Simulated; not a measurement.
**Formation energy of AuCu3-type AcSn3**

Computed with an electronic-structure code (plane waves, PAW, 600 eV cutoff): PBEsol, scalar-relativistic, no spin polarisation, 6×6×6 k-mesh, Gaussian smearing of 0.05 eV. The datasets are the program's generated set soft_2.

This is a trial structure made by placing the elements on a prototype's sites, so it needn't be the stable form.

It takes space group Pm-3m (No. 221, cubic). Conventional cell: a = 4.842 Å, b = 4.842 Å, c = 4.842 Å, α = 90.00°, β = 90.00°, γ = 90.00°. Around Ac (site symmetry m-3m) lie 12 Sn at 3.42 Å. Around Sn (site symmetry 4/mmm) lie 4 Ac at 3.42 Å and 8 Sn at 3.42 Å. (Neighbours are counted to 15 % beyond the shortest distance.)

The elements were computed in their standard states with the same datasets, cutoff and functional (metals past bismuth relaxed, though not below 94.5 % of their measured volumes, the rest of the way estimated from pressure and bulk modulus). Tin is taken as white (β) tin. Total energies depend on the potentials used, so only differences within one code and one set of settings carry meaning.

Energy of the relaxed cell (4 atoms, smearing extrapolated to zero): -33709.964 eV. Elements, in eV/atom: Ac -15858.377, Sn -5949.784.

Q: What is the formation energy?

A: [-33709.964 − (1 × -15858.377 + 3 × -5949.784)] / 4 = -0.56 eV/atom, or -54 kJ per mole of atoms.

The value is for 0 K, without zero-point energy. A negative value shows stability against the elements alone, not against other compounds or structures.

The calculation's cell holds 63 valence electrons, an odd number. Without magnetic order each band takes two, so one stays part-filled and the crystal must be a metal.

No spin–orbit coupling, a notable omission for heavy elements.

Cost: 5 of the runs behind this (PBEsol single point; inputs of 4 atoms) took 3.5 to 14 s of wall time each (median 4.5 s), on 4 threads (processor not recorded). The program was a development build.
